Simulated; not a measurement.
# How far is PAW off for LaTl?

```xyz
2
Lattice="3.9360 0.0000 0.0000 0.0000 3.9360 0.0000 0.0000 0.0000 3.9360" Properties=species:S:1:pos:R:3 pbc="T T T"
La    0.0000    0.0000    0.0000
Tl    1.9680    1.9680    1.9680
```

Atom numbers follow the list: La1, Tl2.

The cell is COD entry 1523872, as deposited and not checked against the literature; nothing was relaxed.

Levels of theory: DFT, PBE, PAW with the program's default frozen-core files, fully relativistic files with spin-orbit coupling; DFT, PBE, all-electron LAPW, Dirac equation with spin-orbit coupling.

For PAW: a Γ-centred 10×10×10 k mesh, Fermi–Dirac smearing of 0.05 eV, cutoff 420 eV, no spin polarisation. LAPW targets a basis error of 0.25 meV/atom. The runs share mesh, smearing and spin set-up. Plane-wave (PAW) pressures include the program's estimate of the Pulay term.

Stress and pressure are positive in compression.

Levels count from the Fermi level.

```csv
quantity,PAW,LAPW
pressure (GPa),1.77,1.80
highest filled level at M (eV),-0.245,-0.243
lowest empty level at M (eV),0.272,0.272
highest filled level at X (eV),-0.033,-0.034
lowest empty level at X (eV),0.328,0.327
highest filled level at Γ (eV),-0.249,-0.250
lowest empty level at Γ (eV),1.099,1.109
```

PAW's pressure differs from the LAPW value by -0.02 GPa.

Of two timed runs behind this (inputs of 2 atoms), the shorter took 33 s of wall time and the longer 4.2 min, on one thread (processor not recorded). The program was a development build.
